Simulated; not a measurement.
A run. Input:

Input:
```yaml
crystal:
  lattice:
    - [1.673153237, -0.0529238301, 4.9416897535]
    - [2.2445086928, 4.3972086955, 0.0]
    - [-4.9344476491, 0.0, 0.0]
  atoms:
    - { symbol: Li, position: [0.9868973235, 0.8071268964, 0.1397913129] }
    - { symbol: Li, position: [0.0131026765, 0.1928731036, 0.8602086871] }
    - { symbol: Li, position: [0.0, 0.5, 0.5] }
    - { symbol: Li, position: [0.5, 0.5, 0.0] }
    - { symbol: Mo, position: [0.4965781016, 0.8613375014, 0.6419886451] }
    - { symbol: Mo, position: [0.5034218984, 0.1386624986, 0.3580113549] }
    - { symbol: O, position: [0.7268714713, 0.1428670578, 0.0628787608] }
    - { symbol: O, position: [0.2731285287, 0.8571329422, 0.9371212392] }
    - { symbol: O, position: [0.7232875658, 0.4932405294, 0.7230305593] }
    - { symbol: O, position: [0.2767124342, 0.5067594706, 0.2769694407] }
    - { symbol: O, position: [0.2330728182, 0.1762093753, 0.5872837033] }
    - { symbol: O, position: [0.7669271818, 0.8237906247, 0.4127162967] }
kpoints:
  mp_grid: { grid: [6, 6, 7] }
hamiltonian:
  xc: r2scan
  pseudopotentials: { kind: paw }
scf:
  occupations: { method: gaussian, width: 0.01 }
relax:
  f_tol: 0.01
  max_steps: 60
  cell: { stress_tol: 0.03 }
output: { eigenvalues: true }
```

Output (shortened):

```
Pseudopotential: Li, paw, valence charge 3
Pseudopotential: Mo, paw, valence charge 14
Pseudopotential: O, paw, valence charge 6
Functional definition: r2SCAN
Crystal: 12 atoms, lattice volume = 107.224 Å³
Basis set: ecut = 500 eV, 2717 PW (Γ), exchange–correlation on 160×160×144 points (64 copies of the dense FFT grid, shifted against one another)
Bands: 50, of which v1, the nominal top of the filled ones, is band 38 counted from 1 (37 counted from 0)
Symmetry: 2 space group operations
Space group: P-1 (ITA 2), of the structure as read, at distance tolerance 4.8e-5 Å
k-points: 128 of 252
SCF iter   1: F=—  HF=-14177.688058 eV  |F-HF|=—  |Δ(HF+E_count)|=         —  Δρ=2.61e-2  dr2=6.04e-1  dr2_τ=5.83e-1  ethr=1.77e-3  ⟨swp⟩=6.0  Hψ=24097  notcnv=0  defer=74
preconditioner: auto → Resta (q_TF=auto, 2.576 Å⁻¹)
SCF iter   2: F=—  HF=-14177.844251 eV  |F-HF|=—  |Δ(HF+E_count)|=   1.56e-1  Δρ=1.24e-2  dr2=6.73e-2  dr2_τ=2.58e-2  ethr=7.95e-4  ⟨swp⟩=3.0  Hψ=12572  notcnv=0  defer=484
SCF iter   3: F=—  HF=-14177.842535 eV  |F-HF|=—  |Δ(HF+E_count)|=   1.72e-3  Δρ=6.03e-3  dr2=1.90e-2  dr2_τ=1.25e-3  ethr=8.85e-5  ⟨swp⟩=3.0  Hψ=11046  notcnv=0  defer=484
SCF iter   4: F=—  HF=-14177.843293 eV  |F-HF|=—  |Δ(HF+E_count)|=   7.57e-4  Δρ=9.54e-4  dr2=5.10e-4  dr2_τ=8.60e-5  ethr=2.50e-5  ⟨swp⟩=2.0  Hψ=11064  notcnv=0  defer=484
SCF iter   5: F=—  HF=-14177.843481 eV  |F-HF|=—  |Δ(HF+E_count)|=   1.89e-4  Δρ=2.97e-4  dr2=7.59e-5  dr2_τ=1.01e-5  ethr=6.71e-7  ⟨swp⟩=2.0  Hψ=8725  notcnv=0  defer=484
SCF iter   6: F=—  HF=-14177.843491 eV  |F-HF|=—  |Δ(HF+E_count)|=   9.58e-6  Δρ=1.67e-4  dr2=2.33e-5  dr2_τ=3.69e-6  ethr=9.99e-8  ⟨swp⟩=2.0  Hψ=9146  notcnv=0  defer=484
SCF iter   7: F=—  HF=-14177.843488 eV  |F-HF|=—  |Δ(HF+E_count)|=   2.58e-6  Δρ=2.93e-5  dr2=5.41e-7  dr2_τ=5.42e-8  ethr=3.07e-8  ⟨swp⟩=2.1  Hψ=8691  notcnv=0  defer=484
SCF iter   8: F=-14177.843489 eV  HF=-14177.843489 eV  |F-HF|=4.45e-9  |Δ(HF+E_count)|=   3.95e-7  Δρ=4.90e-6  dr2=2.27e-8  dr2_τ=2.22e-9  ethr=1.32e-10  ⟨swp⟩=11.0  Hψ=27241  notcnv=0
SCF 1 converged in 8 iterations: F = -14177.843489 eV  dr2 = 2.27e-8
relax step   1: F+E_penalty+E_count = -14177.84348869 eV  Δ(F+E_penalty+E_count) = +0.000e0 eV  max|allowed force component| = 8.876e-3 eV/Å  Δτ_max = 0.0000 Å  P = -0.006 GPa  Ω = 107.224 Å³  (8 SCF iters, dr2 threshold 1.00e-7 eV, accepted)
Crystal: 12 atoms, lattice volume = 107.222 Å³
iter 1 solved again at ethr=2.41e-9 eV; its pass at ethr=3.10e-3 eV (dr2=1.83e-6 eV) is discarded
SCF iter   1: F=—  HF=-14177.843491 eV  |F-HF|=—  |Δ(HF+E_count)|=         —  Δρ=6.57e-5  dr2=1.83e-6  dr2_τ=1.67e-5  ethr=2.41e-9  ⟨swp⟩=2.6  Hψ=21271  notcnv=0
preconditioner: auto → Resta (q_TF=auto, 2.576 Å⁻¹)
SCF iter   2: F=—  HF=-14177.843497 eV  |F-HF|=—  |Δ(HF+E_count)|=   5.13e-6  Δρ=3.64e-5  dr2=4.65e-7  dr2_τ=7.25e-8  ethr=2.41e-9  ⟨swp⟩=2.0  Hψ=11264  notcnv=0
SCF iter   3: F=—  HF=-14177.843497 eV  |F-HF|=—  |Δ(HF+E_count)|=   7.73e-8  Δρ=1.31e-5  dr2=1.14e-7  dr2_τ=2.24e-8  ethr=6.12e-10  ⟨swp⟩=2.4  Hψ=11303  notcnv=0
SCF iter   4: F=—  HF=-14177.843497 eV  |F-HF|=—  |Δ(HF+E_count)|=   4.53e-9  Δρ=2.51e-6  dr2=4.71e-9  dr2_τ=5.98e-10  ethr=1.51e-10  ⟨swp⟩=2.7  Hψ=10483  notcnv=0
SCF iter   5: F=-14177.843497 eV  HF=-14177.843497 eV  |F-HF|=2.47e-10  |Δ(HF+E_count)|=   2.07e-9  Δρ=1.09e-6  dr2=1.00e-9  dr2_τ=1.27e-10  ethr=3.03e-12  ⟨swp⟩=4.0  Hψ=19325  notcnv=0
SCF 2 converged in 5 iterations: F = -14177.843497 eV  dr2 = 1.00e-9
relax step   2: F+E_penalty+E_count = -14177.84349667 eV  Δ(F+E_penalty+E_count) = -7.984e-6 eV  max|allowed force component| = 6.934e-3 eV/Å  Δτ_max = 0.0002 Å  P = -0.002 GPa  Ω = 107.222 Å³  energy of the carried Pulay correction = +1.262e-6 eV  (5 SCF …
Crystal: 12 atoms, lattice volume = 107.222 Å³
iter 1 solved again at ethr=1.12e-7 eV; its pass at ethr=3.10e-3 eV (dr2=8.53e-5 eV) is discarded
SCF iter   1: F=—  HF=-14177.843495 eV  |F-HF|=—  |Δ(HF+E_count)|=         —  Δρ=1.23e-6  dr2=1.18e-9  dr2_τ=2.55e-10  ethr=1.12e-7  ⟨swp⟩=4.0  Hψ=42115  notcnv=0
preconditioner: auto → Resta (q_TF=auto, 2.576 Å⁻¹)
SCF iter   2: F=—  HF=-14177.843495 eV  |F-HF|=—  |Δ(HF+E_count)|=   3.66e-8  Δρ=6.33e-7  dr2=3.67e-10  dr2_τ=1.69e-10  ethr=1.55e-12  ⟨swp⟩=3.1  Hψ=15636  notcnv=0
SCF iter   3: F=—  HF=-14177.843495 eV  |F-HF|=—  |Δ(HF+E_count)|=  2.91e-11  Δρ=3.68e-7  dr2=1.33e-10  dr2_τ=6.06e-12  ethr=1.00e-12  ⟨swp⟩=1.0  Hψ=6400  notcnv=0
SCF iter   4: F=-14177.843495 eV  HF=-14177.843495 eV  |F-HF|=7.28e-12  |Δ(HF+E_count)|=  2.55e-11  Δρ=1.55e-7  dr2=1.45e-11  dr2_τ=9.55e-12  ethr=1.00e-12  ⟨swp⟩=3.0  Hψ=22369  notcnv=0
SCF 3 converged in 4 iterations: F = -14177.843495 eV  dr2 = 1.45e-11
relax step   3: F+E_penalty+E_count = -14177.84349472 eV  Δ(F+E_penalty+E_count) = +1.955e-6 eV  max|allowed force component| = 6.936e-3 eV/Å  Δτ_max = 0.0000 Å  P = -0.002 GPa  Ω = 107.222 Å³  stress off target by 2.45e-2 GPa  SCF on the basis re-selected at …
basis re-selected at this cell: Δ(F+E_penalty+E_count) = +1.955e-6 eV, ΔP = +0.000 GPa vs the last step
the relaxation is at rest under the 2 symmetry operations that the run kept from its start: a minimum is not shown …
SCF converged after 4 iterations
Stability not checked: this state was not tested for a lower state beside it, because too few of the mixer's solves of this state at the end of the SCF gave a …
Free energy (F): -14177.843495 eV
Harris-Foulkes:  -14177.843495 eV  (|F-HF|=7.28e-12)
Internal energy: -14177.843495 eV  (E = F + TS)
E sigma→0 (E₀):  -14177.843495 eV
Fermi energy:    11.102588 eV
--- Per-component energies (eV) ---
  E_band       = -693.616334
  E_kinetic    = 2034.679777
  E_local      = -4887.518481  (includes V_loc(G=0)·N_el)
  E_nonlocal   = 433.716206
  E_hartree    = 1716.336194
  E_xc         = -844.498899
  E_vxc        = -1213.148939  (∫ρ·V_xc dr)
  E_paw        = -7480.329094  (= ΣΔE_a)
  E_vpaw       = -572.419848  (= ΣTr[D̂ρ^β])
  E_aug_tail   = 0.005782  (compensation charges beyond the density's cutoff)
  E_vtau       = 78.396626  (kinetic-family band-sum trace: ∫τ·v_τ [+ j·A + Jᵃ·Aᵃ] dr)
  E_ewald      = -5149.600926
  E_core_change = -0.634053  (= ΣΔE_core)
  E_smearing   =  0.000000  (= −TS)
  E_closure    = 0.000000  (closes the sum)
  Σ components = -14177.843495   (vs F -14177.843495, Δ=0.00e0)
  [band-id]    e_kinetic+e_local+e_nonlocal+2·e_hartree+e_vxc+e_vpaw+e_augmentation_tail+e_vtau = -693.616489   (vs E_band -693.616334, Δ=-1.55e-4)
--- Forces (eV/Å), atoms counted from 1 ---
  atom   1  Li    -0.00121827    -0.00011956     0.00056987
  atom   2  Li     0.00121827     0.00011956    -0.00056987
  atom   3  Li     0.00000000     0.00000000     0.00000000
  atom   4  Li     0.00000000     0.00000000     0.00000000
  atom   5  Mo     0.00354866    -0.00396282     0.00693612
  atom   6  Mo    -0.00354866     0.00396282    -0.00693612
  atom   7  O     -0.00010852     0.00097871    -0.00129016
  atom   8  O      0.00010852    -0.00097871     0.00129016
  atom   9  O      0.00080096    -0.00007153     0.00064265
  atom  10  O     -0.00080096     0.00007153    -0.00064265
  atom  11  O      0.00386473     0.00446165    -0.00135084
  atom  12  O     -0.00386473    -0.00446165     0.00135084
  max |Σ_I F_I| component: 0.00e0 eV/Å
--- Stress (GPa, compression-positive) ---
       -0.018893      -0.001904      -0.011244
       -0.001905       0.011181      -0.007046
       -0.011247      -0.007041       0.001319
  P = ⅓ Tr σ = -0.0021 GPa (-0.021 kbar)
--- Band table (eV; the first three rows and the last of 128) ---
  k-point 0: bands = ["-53.6659", "-53.3772", "-35.8443", "-35.8197", "-35.6725", "-35.6384", "-27.5575", "-27.2136", "-27.0692", "-27.0610", "-26.8671", "-25.8717", "-10.2332", "-9.4081", "-9.1305", "-9.0490", "-8.8234", "-8.6810", "3.2214", "3.6619", …
  k-point 1: bands = ["-53.6636", "-53.3795", "-35.8436", "-35.8203", "-35.6726", "-35.6386", "-27.5524", "-27.2107", "-27.1120", "-27.0130", "-26.8724", "-25.8802", "-10.1703", "-9.4218", "-9.1965", "-9.0634", "-8.8013", "-8.6797", "3.2909", "3.5772", …
  k-point 2: bands = ["-53.6585", "-53.3849", "-35.8418", "-35.8216", "-35.6728", "-35.6392", "-27.5398", "-27.2083", "-27.1433", "-26.9661", "-26.8845", "-25.9000", "-10.0064", "-9.4654", "-9.3132", "-9.0470", "-8.8817", "-8.6383", "3.4371", "3.4556", …
  k-point 127: bands = ["-53.6438", "-53.4002", "-35.8349", "-35.8275", "-35.6739", "-35.6390", "-27.4758", "-27.2978", "-27.1367", "-26.9348", "-26.8358", "-25.9671", "-9.6431", "-9.5020", "-9.4343", "-9.2081", "-8.8405", "-8.7428", "3.0031", "3.3581", …
--- Relaxed structure (2 steps of the walk, 2 accepted, 1 SCFs on fresh bases) ---
  F+E_penalty+E_count = -14177.84349472 eV   max|allowed force component| = 6.936e-3 eV/Å   (the final SCF, on the basis selected at the relaxed cell)
  cell:  # Å, volume = 107.2216 Å³
    - [1.6730624909751202, -0.05288262092705891, 4.941613033646902]
    - [2.2445363042758375, 4.397116591672281, -1.4883092476954703e-5]
    - [-4.9344930093201445, -7.831325733245872e-6, 0.00010588719054558652]
  atoms:
    - { symbol: Li, position: [0.9869022309761506, 0.8071370626411163, 0.1398177366674095] }
    - { symbol: Li, position: [0.013097769023849154, 0.1928629373588835, 0.8601822633325904] }
    - { symbol: Li, position: [0.0, 0.49999999999999994, 0.49999999999999994] }
    - { symbol: Li, position: [0.4999999999999999, 0.4999999999999999, -1.3877787807814457e-16] }
    - { symbol: Mo, position: [0.49661546887524766, 0.8613021549368752, 0.6419913032937176] }
    - { symbol: Mo, position: [0.5033845311247522, 0.13869784506312458, 0.3580086967062823] }
    - { symbol: O, position: [0.7268562861880021, 0.1428702344948065, 0.0628845020720045] }
    - { symbol: O, position: [0.27314371381199765, 0.8571297655051935, 0.9371154979279954] }
    - { symbol: O, position: [0.7233031464723216, 0.4932243655462593, 0.7230355183007688] }
    - { symbol: O, position: [0.2766968535276782, 0.5067756344537407, 0.2769644816992311] }
    - { symbol: O, position: [0.2330947795242932, 0.17623142088537433, 0.5872896637809305] }
    - { symbol: O, position: [0.7669052204757065, 0.8237685791146254, 0.4127103362190693] }
```

Cost: about 2.6 core-minutes (a rough figure) on shared cores.

The first step of the workflow began from a Materials Project structure, measured or hypothetical; the Crystallography Open Database copy checked does not list it. Entries of such low symmetry are often ordered models of mixed-site phases. Its standing as an ambient phase is unchecked. The r²SCAN relaxation kept the symmetry of its start; whether a distortion lowers the energy is not shown. No spin polarisation was allowed. No Hubbard U is applied. Scalar-relativistic: spin–orbit coupling is off unless named, which matters more the heavier the elements.

Potentials: the later of the program's two PAW sets.

The program is a plane-wave DFT code.
